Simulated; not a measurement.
A starting guess for Pd:

```xyz
1
Lattice="0.0000 1.9450 1.9450 1.9450 0.0000 1.9450 1.9450 1.9450 0.0000" Properties=species:S:1:pos:R:3 pbc="T T T"
Pd     0.0000     0.0000     0.0000
```

**Question.** What pressure does PBE (plane waves, PAW) find here?

**Answer.** 7.8 GPa.

**Question.** Cell and atoms are relaxed under the start's symmetry. What changes?

**Answer.** The volume grows by 4.3 % and the energy changes by -15 meV/atom; space group Fm-3m. Structure at the end of this relaxation, on a 14×14×14 k-mesh:
```xyz
1
Lattice="0.0000 1.9722 1.9722 1.9722 0.0000 1.9722 1.9722 1.9722 0.0000" Properties=species:S:1:pos:R:3 pbc="T T T"
Pd     0.0000     0.0000     0.0000
```

The cell was relaxed with PBE under the symmetry of its start. No spin polarisation was allowed.

Potentials: the earlier of the program's two PAW sets.
